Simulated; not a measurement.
Ca$_{3}$BiN:
Space group Pm-3m (No. 221); a = b = c = 4.7795 Å, α = β = γ = 90.00°

```
atom  site  symmetry       x       y       z
----  ----  --------  ------  ------  ------
Ca      3c    4/mm.m  0.0000  0.5000  0.5000
Bi      1a      m-3m  0.0000  0.0000  0.0000
N       1b      m-3m  0.5000  0.5000  0.5000
```

Relaxed with LDA.

Question: Decompose the optical modes at the zone centre into irreducible representations, and say which are infrared and Raman allowed.

Answer: Point group m-3m: Γ_opt = 3T1u + T2u. Infrared: T1u. Raman: none.

Question: Assign frequencies (DFPT, LDA (plane waves, PAW); without the LO–TO term).

Answer: T1u 102, T2u 153, T1u 251, T1u 314 cm⁻¹.

The first step of the workflow began from a Materials Project structure, measured or hypothetical; the Crystallography Open Database files this formula in space group No. 221, but the cells were not matched. Its standing as an ambient phase is unchecked. Symmetry was held in the LDA relaxation; of distortions, only those at the zone centre were tested. Scalar-relativistic: spin–orbit coupling is off unless named, which matters more the heavier the elements.

Potentials: the later of the program's two PAW sets.
